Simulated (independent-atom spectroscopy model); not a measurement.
**Angle-resolved photoemission from 2.7 nm AlAs on MgO**

Calculated: angle-resolved photoelectron peak ratio of a uniform film on a substrate, with effective attenuation lengths from TPP-2M inelastic mean free paths (nominal band gaps) corrected for elastic scattering by the single-scattering albedo, Dirac-Hartree-Slater cross sections, magic-angle geometry in the dipole approximation. Angles are from the surface normal. Film AlAs (3.71 g/cm³) on MgO (3.58 g/cm³), photon energy 1486.7 eV, peaks As 3p3/2 (film) and Mg 1s (substrate).

Attenuation lengths: 2.57 nm for the film peak in the film, 0.564 nm for the substrate peak in the film and 0.545 nm in the substrate.

The ratio is R = R∞·[1 − exp(−d/(L_f cos θ))]/exp(−d/(L_s cos θ)), with L_f and L_s the first two lengths and R∞ = 0.4528 the ratio of the bulk signals, which holds the third.

| emission angle (°) | film/substrate ratio |
| --- | --- |
| 0 | 35.2 |
| 10 | 38.2 |
| 20 | 49.6 |
| 30 | 79.8 |
| 40 | 174 |
